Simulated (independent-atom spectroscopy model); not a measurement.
# Angle-resolved photoemission from 2.2 nm HfO₂ on SiC

Calculated: angle-resolved photoelectron peak ratio of a uniform film on a substrate, with effective attenuation lengths from TPP-2M inelastic mean free paths (nominal band gaps) corrected for elastic scattering by the single-scattering albedo, Dirac-Hartree-Slater cross sections, magic-angle geometry in the dipole approximation. Angles are from the surface normal. Film HfO₂ (8.88 g/cm³) on SiC (3.21 g/cm³), photon energy 9251.7 eV, peaks Hf 3p3/2 (film) and Si 1s (substrate).

Attenuation lengths: 7.66 nm for the film peak in the film, 7.92 nm for the substrate peak in the film and 11.2 nm in the substrate.

The ratio is R = R∞·[1 − exp(−d/(L_f cos θ))]/exp(−d/(L_s cos θ)), with L_f and L_s the first two lengths and R∞ = 1.595 the ratio of the bulk signals, which holds the third.

```
emission angle (°)  film/substrate ratio
                 0                 0.526
                10                 0.535
                20                 0.564
                30                 0.620
                40                 0.717
                45                 0.788
                50                 0.885
                55                  1.02
```
